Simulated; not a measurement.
Data sheet: Co3S4 (DFT)

Co3S4:
```
CELL_PARAMETERS angstrom
      0.00000     4.72307     4.72307
      4.72307     0.00000     4.72307
      4.72307     4.72307     0.00000
ATOMIC_POSITIONS crystal
  Co 0.87500 0.37500 0.37500
  Co 0.37500 0.37500 0.37500
  Co 0.37500 0.37500 0.87500
  Co 0.37500 0.87500 0.37500
  Co 0.75000 0.75000 0.75000
  Co 0.00000 0.00000 0.00000
  S  0.13681 0.13681 0.58958
  S  0.61319 0.16042 0.61319
  S  0.58958 0.13681 0.13681
  S  0.61319 0.61319 0.61319
  S  0.13681 0.58958 0.13681
  S  0.61319 0.61319 0.16042
  S  0.13681 0.13681 0.13681
  S  0.16042 0.61319 0.61319
```
The run is spin-polarised; directions of the spins, atom by atom: 0 0 0 0 ↓ ↑ 0 0 0 0 0 0 0 0.

Space group Fd-3m (No. 227); conventional cell a = 9.446 Å, b = 9.446 Å, c = 9.446 Å, α = 90.00°, β = 90.00°, γ = 90.00°.

Method: the unnamed program at the r²SCAN level (PAW). The cell and atoms are relaxed at this level. Other levels are named where they apply.

### Cell and energy

- Volume per atom: 15.05 Å³
- Density: 4.81 g/cm³
- Formation energy from the elements (no fitted shifts): -0.54 eV/atom

### Electronic structure

* **Band gap**: 0.48 eV (indirect)
* **Valence-band maximum**: at L
* **Conduction-band minimum**: on the X–U line, 31 % of the way from X
* **Smallest direct gap on the standard path**: 0.62 eV

### Magnetism

- Magnetic order: antiferromagnetic
- Net moment: 0.00 μB per atom

The first step of the workflow began from a Materials Project structure, measured or hypothetical; the Crystallography Open Database files this formula in space group No. 227, but the cells were not matched. Whether it is the stable phase at ambient conditions was not checked. The r²SCAN relaxation kept the symmetry of its start, as lowered by the spin order; its stability against distortions is not shown here. Magnetic state: antiferromagnetic, chosen from 2 collinear starts compared on coarse meshes (ties went to the first, and starts can fall back to one state), not a proven ground state. Other orbital occupations within this spin state were not tried. No Hubbard U is applied. Point labels follow the cell and symmetry of the run, lower than the named group. The references are the lowest solids computed at this level, not always the standard phases.

Potentials: the later of the program's two PAW sets.
